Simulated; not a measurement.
## PaS (zincblende structure)

Method: PBE with spin–orbit coupling; two-component spinors; PAW, 420 eV, 10×10×10 k-mesh, Gaussian smearing of 0.05 eV; PAW files: the program's generated set soft_2.

```yaml
crystal:
  lattice:
    - [0.00000, 3.08219, 3.08219]
    - [3.08219, 0.00000, 3.08219]
    - [3.08219, 3.08219, 0.00000]
  atoms:
    - { symbol: Pa, position: [0.00000, 0.00000, 0.00000] }
    - { symbol: S, position: [0.25000, 0.25000, 0.25000] }
```

This is a trial structure: such lanthanide and actinide compounds mostly take the rock-salt structure.

Cell and atoms are those of this level's equilibrium.

Spin axis [001] (Cartesian).

```json
{
 "Space group": "F-43m (No. 216)",
 "Volume": "29.28 Å³/atom",
 "Band gap": "zero (metallic)",
 "Density of states at the Fermi level": "about 2 states/(eV·atom)",
 "Magnetic state": "ferromagnetic (the only order tried)",
 "Site spin moments": "Pa 0.37 μB",
 "Spin moment of the cell": "0.64 μB",
 "Orbital moment": "On the Pa 5f shell the spin moment is 0.46 μB and the orbital moment 0.41 μB, opposed to it, 0.05 μB net (projected on atomic orbitals, along the moments' axis)",
 "f electrons (orthogonalised atomic orbitals)": "Pa 1.73",
 "Bulk modulus (Birch–Murnaghan)": "67 GPa",
 "Pressure derivative B0′": "4.6"
}
```

Of the 1.73 f electrons on Pa, 1.22 have j = 5/2 and 0.50 have j = 7/2, a share of 71 % in j = 5/2. Without spin–orbit coupling the share would be 6/14 = 43 %, in the jj limit 100 %, so the shell stands 49 % of the way to jj coupling.

Site moments are of spin, integrated over Gaussian weights of 0.5 Å, which gives about a tenth less on f atoms than spheres do. No antiparallel order was tried.

Cost: 6 of the runs behind this (inputs of 2 atoms) took 53 to 89 s of wall time each (median 69 s), on 4 threads (processor not recorded). The program was a development build.
